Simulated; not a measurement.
CrN₂:
```yaml
crystal:
  lattice:
    - [3.87752, 0.00000, 0.00000]
    - [0.00000, 4.80458, 0.00000]
    - [0.00000, 0.00000, 2.79688]
  atoms:
    - { symbol: Cr, position: [0.50000, 0.50000, 0.50000] }
    - { symbol: Cr, position: [0.00000, 0.00000, 0.00000] }
    - { symbol: N, position: [0.63492, 0.08905, 0.50000] }
    - { symbol: N, position: [0.36508, 0.91095, 0.50000] }
    - { symbol: N, position: [0.13492, 0.41095, 0.00000] }
    - { symbol: N, position: [0.86508, 0.58905, 0.00000] }
```

Relaxed with PBE. The run started spin-polarised and ended ferromagnetic. Special points in fractions of this cell's reciprocal vectors: Γ (0.000, 0.000, 0.000); X (0.500, 0.000, 0.000); S (0.500, 0.500, 0.000); Y (0.000, 0.500, 0.000); Z (0.000, 0.000, 0.500); U (0.500, 0.000, 0.500); R (0.500, 0.500, 0.500); T (0.000, 0.500, 0.500).

Question: List the band energies nearest the Fermi level at these points for PBE in a plane-wave PAW code.

Answer: In eV from the Fermi level; about four levels below and three above (degenerate sets whole), none deeper than 8.9 eV; points with the same levels are listed once.

| k | below | above |
|---|---|---|
| Γ ↑ | -0.86 -0.75 -0.63 -0.56 | 3.09 4.98 5.07 |
| X ↑ | -1.15 -1.15 -0.57 -0.57 | 1.86 1.86 2.27 2.27 |
| S ↑ | -0.83 -0.83 -0.66 -0.66 | 0.35 0.35 1.68 1.68 |
| Y ↑ | -1.15 -1.15 -0.38 -0.38 | 0.20 0.20 2.89 2.89 |
| Z ↑ | -2.28 -2.28 -2.28 -2.28 -1.16 -1.16 | 0.42 0.42 0.59 0.59 |
| U ↑ | -1.47 -1.47 -0.86 -0.86 | 0.98 0.98 3.35 3.35 |
| R ↑ | -1.17 -1.17 -0.47 -0.47 | 0.81 0.81 3.32 3.32 |
| T ↑ | -1.05 -1.05 -0.10 -0.10 | 0.60 0.60 2.21 2.21 |
| Γ ↓ | -3.41 -3.24 -1.75 -1.71 | 0.55 0.57 1.27 |
| X ↓ | -4.87 -4.87 -1.31 -1.31 | 0.14 0.14 0.66 0.66 |
| S ↓ | -5.83 -5.83 -4.94 -4.94 | 0.04 0.04 0.29 0.29 |
| Y ↓ | -2.31 -2.31 -1.58 -1.58 | 1.00 1.00 1.89 1.89 |
| Z ↓ | -1.92 -1.92 -1.40 -1.40 | 1.55 1.55 1.74 1.74 |
| U ↓ | -3.26 -3.26 -2.36 -2.36 | 0.63 0.63 2.07 2.07 |
| R ↓ | -2.55 -2.55 -1.21 -1.21 | 1.52 1.52 1.59 1.59 |
| T ↓ | -1.11 -1.11 -0.14 -0.14 | 1.02 1.02 1.48 1.48 |

Space group Pnnm. The workflow started from a Materials Project entry (that database holds measured and hypothetical structures alike); the Crystallography Open Database copy checked does not list it. Whether it is the stable phase at ambient conditions was not checked. The cell was relaxed with PBE under the symmetry of its start; its stability against distortions is not shown here. Magnetic state: ferromagnetic, chosen from 2 collinear starts compared on coarse meshes (ties went to the first, and starts can fall back to one state), not a proven ground state. No Hubbard U is applied.

Potentials: the later of the program's two PAW sets.
